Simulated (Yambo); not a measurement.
Yambo run on SiO₂ (space group P6_3/mmc, No. 194). The wavefunctions are norm-conserving LDA (Quantum ESPRESSO, 84 Ry, scalar-relativistic) ones on a 3×3×2 mesh (32 occupied bands); a = b = 5.2328 Å, c = 8.5398 Å, α = β = 90.00°, γ = 120.00°.

Yambo input:

```
rim_cut
gw0
dyson
el_el_corr
HF_and_locXC
cohsex
em1s
RandQpts= 1000000
RandGvec= 1 Ry
EXXRLvcs= 84 Ry
VXCRLvcs= 336 Ry
Chimod= "HARTREE"
% BndsRnXs
 1 | 288 |
%
NGsBlkXs= 7 Ry
% LongDrXs
 1.0 | 1.0 | 1.0 |
%
ExtendOut
% QPkrange
 1 | 1 | 32 | 33 |
%
```

k points by index: 1 = Γ.

Resulting energies as the program prints them:

```
#    K-point    Band    Eo [eV]    E [eV]    E-Eo [eV]    Vxc [eV]    Vnlxc [eV]    Sc|Eo [eV]    Re(Z)    Im(Z)
#
    1    32    0.000000    -3.695378    -3.695378    -20.06925    -26.03325    2.268613    1.000000    0.000000
    1    33    5.355070    6.122787    0.767717    -8.164499    -4.183960    -3.212822    1.000000    0.000000
```
(The two width columns are left out.) Convergence of these settings isn't established.

Geometry of the Materials Project entry, not relaxed at this level.

This is not the ordinary phase of the substance.
